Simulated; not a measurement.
**Relaxation: OsRu**

input.yaml:

```yaml
crystal:
  lattice:
    - [1.65402222, 2.86484831, 0.0]
    - [-1.65402222, 2.86484831, 0.0]
    - [0.0, 0.0, 4.83127337]
  atoms:
    - { symbol: Ru, position: [0.0, 0.0, 0.0] }
    - { symbol: Ru, position: [0.0, 0.0, 0.5] }
    - { symbol: Os, position: [0.33333, 0.33334, 0.25] }
    - { symbol: Os, position: [0.66666, 0.66667, 0.75] }
  symmetry: { tolerance: 0.0003 }
kpoints:
  mp_grid: { grid: [10, 10, 6], shift: [0, 0, 0] }
magnetization:
  spin_polarized: false
scf:
  occupations: { method: fermi_dirac }
  lower_state_search: "off"
hamiltonian:
  pseudopotentials: { kind: paw }
  xc: lda
basis:
  ecutwfc: 420
  fft_grid_basis: typed
relax:
  max_steps: 40
  cell: { p_target: 5.0 }
  f_tol: 0.03
output:
  forces: true
  stress: true
  eigenvalues: true
  bader: true
  populations: true
  elf: true
  write_potential: true
  volumetric_format: npy
  dos:
    e_range: [-12, 8]
    de: 0.05
    projected: { site_lists: { Os: [Os], Ru: [Ru] } }
checkpoint:
  read: saved_state
```

The command:

```bash
dft run input.yaml --threads 2 --pin off --max-ram 3584MiB --backend cpu --events-out ev --progress --plain --runs-dir out
```

Origin of the cell: a known structure type with other elements, at an estimated volume, so it need not be a known compound.

The smearing width isn't typed, so it takes its default of 0.1 eV.

The saved state is a converged single point of the same cell.

Steps («new basis» is an SCF on plane waves selected anew at the same cell):

```
step  ΔH (meV/atom)  max force component (eV/Å)  P (GPa)  volume (Å³)  SCF iterations   step was
   1            0.0                       0.000   191.34        45.79               6   accepted
   2        -1352.2                       0.000    76.98        52.83               6   accepted
   3        -1743.2                       0.000    24.88        58.52               6   accepted
   4        -1788.4                       0.000     8.50        61.02               6   accepted
   5        -1790.0                       0.000     5.22        61.59               6   accepted
   6        -1790.0                       0.000     5.00        61.63               6   accepted
   7        -1806.7                       0.000     7.34        61.63               7  new basis
   8        -1807.7                       0.000     5.19        62.05               6   accepted
   9        -1807.8                       0.000     4.79        62.14               6   accepted
  10        -1807.8                       0.000     4.99        62.10               6   accepted
  11        -1807.8                       0.000     4.99        62.10               8  new basis
```

The starting structure.

Space group P6_3/mmc (No. 194); the run's cell has a = 3.308 Å, b = 3.308 Å, c = 4.831 Å, α = 90.00°, β = 90.00°, γ = 60.00°. Shortest distances: Os–Ru 2.26 Å, Ru–Ru 2.42 Å, Os–Os 3.08 Å.

After:

Space group P6_3/mmc (No. 194); the run's cell has a = 3.709 Å, b = 3.709 Å, c = 5.214 Å, α = 90.00°, β = 90.00°, γ = 60.00°. Shortest distances: Os–Ru 2.51 Å, Ru–Ru 2.61 Å, Os–Os 3.37 Å.

```
CELL_PARAMETERS angstrom
1.85428 3.21171 0.00000
-1.85428 3.21171 0.00000
0.00000 0.00000 5.21359
ATOMIC_POSITIONS crystal
Ru 0.00000 0.00000 0.00000
Ru 0.00000 0.00000 0.50000
Os 0.33333 0.33333 0.25000
Os 0.66667 0.66667 0.75000
```

| Item | Value |
| --- | --- |
| Enthalpy lowered by | 1807.8 meV/atom |
| Volume change | 35.63 % |
| Final pressure | 4.99 GPa |
| Relaxation steps listed | 11 |
| Gap on the mesh | none (metal) |

Caveats: no moments, though an odd count or open d shells may carry them; no spin-orbit coupling, though heavy elements are present; the relaxation held the start's symmetry, so the end may be a saddle point.

The run took 41 s on 2 threads of Arm Neoverse V2, on a shared host, peak memory 0.42 GiB, from a saved density.
